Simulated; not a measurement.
Each is relaxed and computed with an electronic-structure code at the r²SCAN level (PAW). Which is the only one with a gap?
A. CsZn4P3, P4/mmm (Cs on 1b, Zn on 4i, P on 2h, P on 1a)
B. ZrPRu, Pnma (Zr on 4c, P on 4c, Ru on 4c)
C. TiPOs, P-62m (Ti on 3g, P on 2c, P on 1b, Os on 3f)
D. InPPd5, P4/mmm (In on 1c, P on 1b, Pd on 4i, Pd on 1a)

A, CsZn4P3, P4/mmm (Cs on 1b, Zn on 4i, P on 2h, P on 1a). CsZn4P3: gap 0.39 eV (direct); InPPd5: metal; ZrPRu: metal; TiPOs: metal. Standing as an ambient phase not checked: CsZn4P3, P4/mmm (Cs on 1b, Zn on 4i, P on 2h, P on 1a); InPPd5, P4/mmm (In on 1c, P on 1b, Pd on 4i, Pd on 1a); ZrPRu, Pnma (Zr on 4c, P on 4c, Ru on 4c); TiPOs, P-62m (Ti on 3g, P on 2c, P on 1b, Os on 3f). All cells were relaxed under the symmetry of their starts (and spin orders); stability against distortions was not tested throughout. Rows with no word on spin ran without spin polarisation. Scalar-relativistic: spin–orbit coupling is off unless named, which matters more the heavier the elements.

Potentials: the later of the program's two PAW sets.
